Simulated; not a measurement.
TiPbO₃:
```yaml
crystal:
  lattice:
    - [3.83884, 0.00000, 0.00000]
    - [0.00000, 3.83884, 0.00000]
    - [0.00000, 0.00000, 4.78169]
  atoms:
    - { symbol: Pb, position: [0.00000, 0.00000, 0.95738] }
    - { symbol: Ti, position: [0.50000, 0.50000, 0.51633] }
    - { symbol: O, position: [0.50000, 0.50000, 0.15244] }
    - { symbol: O, position: [0.50000, 0.00000, 0.62752] }
    - { symbol: O, position: [0.00000, 0.50000, 0.62752] }
```

Cartesian axes are those of the cell as given.

Question: Give the high-frequency dielectric tensor and the Born effective charge tensors of the independent atoms from DFPT, PBE (plane waves, PAW).

Answer: 
ε∞:
```
6.18  0.00  0.00
0.00  6.18  0.00
0.00  0.00  5.89
```
Z* of atom 1 (Pb), rows: field, columns: displacement, in e:
```
3.48  0.00  0.00
0.00  3.48  0.00
0.00  0.00  3.29
```
Z* of atom 2 (Ti), rows: field, columns: displacement, in e:
```
5.34  0.00  0.00
0.00  5.34  0.00
0.00  0.00  4.60
```
Z* of atom 3 (O), rows: field, columns: displacement, in e:
```
-1.74   0.00   0.00
 0.00  -1.74   0.00
 0.00   0.00  -4.02
```
Z* of atom 4 (O), rows: field, columns: displacement, in e:
```
-2.58   0.00   0.00
 0.00  -4.50   0.00
 0.00   0.00  -1.93
```

Static charges for comparison (Bader): Pb1 +1.37, Ti2 +2.18, O3 -1.11, O4 -1.22 e. Born charges measure polarisation by displacement and can exceed these by far.

Space group P4mm. Its axis ratio c/a = 1.25 departs by over 6 % from that of the usual cell of this phase: another minimum, or an error of the functional. The PBE relaxation kept the symmetry of its start; whether a distortion lowers the energy is not shown. The run is not spin-polarised. Spin–orbit coupling is left out wherever it is not named.

Potentials: the later of the program's two PAW sets.
